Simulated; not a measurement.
Input:

Input:
```yaml
crystal:
  lattice:
    - [4.335261109, 0.0, 0.0]
    - [-2.1676305545, 3.7544462524, 0.0]
    - [0.0, 0.0, 10.557476739]
  atoms:
    - { symbol: Sn, position: [0.0, 0.0, 0.5] }
    - { symbol: Sn, position: [0.3333333333, 0.6666666667, 0.1513922796] }
    - { symbol: Sn, position: [0.6666666667, 0.3333333333, 0.8486077204] }
    - { symbol: Te, position: [0.3333333333, 0.6666666667, 0.6744912988] }
    - { symbol: Te, position: [0.6666666667, 0.3333333333, 0.3255087012] }
    - { symbol: Se, position: [0.0, 0.0, 0.0] }
kpoints:
  mp_grid: { grid: [11, 11, 4] }
  band_path:
    path:
      - [[0.0, 0.0, 0.0], [0.5, 0.0, 0.0], [0.3333333333, 0.3333333333, 0.0], [0.0, 0.0, 0.0], [0.0, 0.0, 0.5], [0.5, 0.0, 0.5], [0.3333333333, 0.3333333333, 0.5], [0.0, 0.0, 0.5]]  # Γ-M-K-Γ-A-L-H-A
      - [[0.5, 0.0, 0.5], [0.5, 0.0, 0.0]]  # L-M
      - [[0.3333333333, 0.3333333333, 0.5], [0.3333333333, 0.3333333333, 0.0]]  # H-K
    npoints: 12
basis: { xc_grid: 2 }
hamiltonian:
  xc: lda
  pseudopotentials: { kind: paw }
scf:
  n_extra_bands: 12
  convergence: { dr2_threshold: 0.0000000001 }
  occupations: { method: gaussian, width: 0.05 }
checkpoint: { write: metal.run }
output:
  forces: true
  stress: true
  eigenvalues: true
  cutoff_correction: 700 eV
  dos:
    e_range: [-15.0, 12.0]
    de: 0.05
    nscf_kmesh: { grid: [17, 17, 6] }
    projected: { site_lists: { cell: [Se, Sn, Te] } }
```

Output (shortened):

```
Pseudopotential: Sn, paw, valence charge 14
Pseudopotential: Te, paw, valence charge 16
Pseudopotential: Se, paw, valence charge 16
Functional definition: SPW92
Crystal: 6 atoms, lattice volume = 171.839 Å³
Basis set: ecut = 420 eV, 3365 PW (Γ), exchange–correlation on 60×60×144 points (8 copies of the dense FFT grid, shifted against one another)
Bands: 57, of which v1, the nominal top of the filled ones, is band 45 counted from 1 (44 counted from 0)
Symmetry: 12 space group operations
Space group: P-3m1 (ITA 164), of the structure as read, at distance tolerance 5.6e-5 Å
k-points: 58 of 484
SCF iter   1: F=—  HF=-36678.188731 eV  |F-HF|=—  |Δ(HF+E_count)|=         —  Δρ=5.50e-3  dr2=2.56e-2  ethr=1.77e-3  ⟨swp⟩=7.2  Hψ=14326  notcnv=0  defer=65
preconditioner: auto → Resta (q_TF=auto, 2.450 Å⁻¹)
SCF iter   2: F=—  HF=-36678.176389 eV  |F-HF|=—  |Δ(HF+E_count)|=   1.23e-2  Δρ=2.51e-3  dr2=5.01e-3  ethr=2.84e-5  ⟨swp⟩=2.0  Hψ=5829  notcnv=0  defer=190
SCF iter   3: F=—  HF=-36678.174634 eV  |F-HF|=—  |Δ(HF+E_count)|=   1.75e-3  Δρ=4.39e-4  dr2=6.08e-4  ethr=5.57e-6  ⟨swp⟩=2.1  Hψ=4732  notcnv=0  defer=190
SCF iter   4: F=—  HF=-36678.174486 eV  |F-HF|=—  |Δ(HF+E_count)|=   1.48e-4  Δρ=1.70e-4  dr2=1.01e-4  ethr=6.76e-7  ⟨swp⟩=3.0  Hψ=5612  notcnv=0  defer=190
SCF iter   5: F=—  HF=-36678.174465 eV  |F-HF|=—  |Δ(HF+E_count)|=   2.08e-5  Δρ=5.35e-5  dr2=6.83e-6  ethr=1.12e-7  ⟨swp⟩=2.2  Hψ=3887  notcnv=0  defer=190
SCF iter   6: F=—  HF=-36678.174461 eV  |F-HF|=—  |Δ(HF+E_count)|=   4.70e-6  Δρ=9.21e-6  dr2=3.92e-7  ethr=7.59e-9  ⟨swp⟩=2.0  Hψ=5322  notcnv=0  defer=190
SCF iter   7: F=—  HF=-36678.174461 eV  |F-HF|=—  |Δ(HF+E_count)|=   6.86e-8  Δρ=2.20e-6  dr2=1.23e-8  ethr=4.35e-10  ⟨swp⟩=2.2  Hψ=4014  notcnv=0  defer=190
SCF iter   8: F=—  HF=-36678.174461 eV  |F-HF|=—  |Δ(HF+E_count)|=   4.32e-9  Δρ=7.29e-7  dr2=9.48e-10  ethr=1.37e-11  ⟨swp⟩=2.0  Hψ=5613  notcnv=0  defer=190
SCF iter   9: F=-36678.174461 eV  HF=-36678.174461 eV  |F-HF|=4.37e-11  |Δ(HF+E_count)|=  7.28e-11  Δρ=2.01e-7  dr2=7.35e-11  ethr=1.00e-12  ⟨swp⟩=12.5  Hψ=17746  notcnv=0
SCF 1 converged in 9 iterations: F = -36678.174461 eV  dr2 = 7.35e-11
NSCF: frozen V_eff on 111 k-points
NSCF: frozen V_eff on 180 k-points
SCF converged after 9 iterations
Free energy (F): -36678.174461 eV
Harris-Foulkes:  -36678.174461 eV  (|F-HF|=4.37e-11)
Internal energy: -36678.174461 eV  (E = F + TS)
E sigma→0 (E₀):  -36678.174461 eV
Entropy (-TS):    0.000000 eV ( 0.000 meV/atom)
Estimated correction to a cutoff of 700 eV: -0.007571 eV
Fermi energy:    9.943295 eV
--- Per-component energies (eV) ---
  E_band       = -1156.408550
  E_kinetic    = 1044.986046
  E_local      = -7542.348133  (includes V_loc(G=0)·N_el)
  E_nonlocal   = -1283.566383
  E_hartree    = 4417.389159
  E_xc         = -1492.521659
  E_vxc        = -608.459231  (∫ρ·V_xc dr)
  E_paw        = -22822.297342  (= ΣΔE_a)
  E_vpaw       = -1601.798589  (= ΣTr[D̂ρ^β])
  E_aug_tail   = -0.001039  (compensation charges beyond the density's cutoff)
  E_ewald      = -9004.664489
  E_core_change = 4.849379  (= ΣΔE_core)
  E_smearing   =  0.000000  (= −TS)
  E_closure    = 0.000000  (closes the sum)
  Σ components = -36678.174461   (vs F -36678.174461, Δ=0.00e0)
  [band-id]    e_kinetic+e_local+e_nonlocal+2·e_hartree+e_vxc+e_vpaw+e_augmentation_tail = -1156.409013   (vs E_band -1156.408550, Δ=-4.63e-4)
--- Forces (eV/Å), atoms counted from 1 ---
  atom   1  Sn     0.00000000     0.00000000     0.00000000
  atom   2  Sn     0.00000000     0.00000000    -0.02817987
  atom   3  Sn     0.00000000     0.00000000     0.02817987
  atom   4  Te     0.00000000     0.00000000    -0.01712292
  atom   5  Te     0.00000000     0.00000000     0.01712292
  atom   6  Se     0.00000000     0.00000000     0.00000000
  max |Σ_I F_I| component: 9.25e-18 eV/Å
--- Stress (GPa, compression-positive) ---
       -0.020518       0.000000       0.000000
        0.000000      -0.020518       0.000000
        0.000000       0.000000       0.069166
  P = ⅓ Tr σ = 0.0094 GPa (0.094 kbar)
--- Band table (eV; the first three rows and the last of 58) ---
  k-point 0: bands = ["-38.3591", "-38.3591", "-38.3401", "-38.3401", "-38.3323", "-27.1108", "-27.1108", "-27.1105", "-27.1105", "-27.1086", "-27.1084", "-27.0985", "-27.0985", "-27.0984", "-27.0984", "-11.8802", "-11.8802", "-11.8760", "-11.8760", …
  k-point 1: bands = ["-38.3591", "-38.3591", "-38.3401", "-38.3401", "-38.3323", "-27.1108", "-27.1108", "-27.1105", "-27.1105", "-27.1086", "-27.1084", "-27.0985", "-27.0985", "-27.0983", "-27.0983", "-11.8807", "-11.8807", "-11.8753", "-11.8753", …
  k-point 2: bands = ["-38.3591", "-38.3591", "-38.3401", "-38.3401", "-38.3323", "-27.1108", "-27.1108", "-27.1105", "-27.1105", "-27.1087", "-27.1084", "-27.0985", "-27.0985", "-27.0983", "-27.0983", "-11.8810", "-11.8810", "-11.8747", "-11.8747", …
  k-point 57: bands = ["-38.3591", "-38.3591", "-38.3401", "-38.3401", "-38.3322", "-27.1112", "-27.1109", "-27.1109", "-27.1106", "-27.1077", "-27.1077", "-27.0978", "-27.0978", "-27.0975", "-27.0974", "-11.8962", "-11.8855", "-11.8852", "-11.8744", …
```

Cost: around 2.8 core-minutes (rough) on shared cores.

The workflow started from a Materials Project entry (that database holds measured and hypothetical structures alike); the Crystallography Open Database copy checked does not list it. Whether it is the stable phase at ambient conditions was not checked. The LDA relaxation kept the symmetry of its start; of distortions, only those at the zone centre were tested. Scalar-relativistic: spin–orbit coupling is off unless named, which matters more the heavier the elements.

Potentials: the later of the program's two PAW sets.

The program is a plane-wave DFT code.
